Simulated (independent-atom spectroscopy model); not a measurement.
Electron backscattering and penetration of Cu₂PO₄

Material: Cu₂PO₄, density 4.556 g/cm³ (from a DFT-relaxed cell). Monte Carlo simulation with 6000 electron tracks, free-atom Dirac elastic cross sections and the Joy-Luo stopping power; no straggling, secondaries or channelling.

Beam tilt 0° from the normal.

```tsv
beam (keV)	backscatter coefficient	mean exit energy / beam energy	depth holding 99 % of tracks (nm)	median deposition depth (nm)	radius holding 90 % of exits (nm)
3	0.22	0.64	89	30	49
20	0.21	0.65	1900	670	1100
50	0.21	0.65	9400	3200	5600
```

Run: 2.0 s of CPU time on 1 thread of Intel(R) Xeon(R) Processor @ 2.60GHz (shared host), peak memory 0.87 GiB.
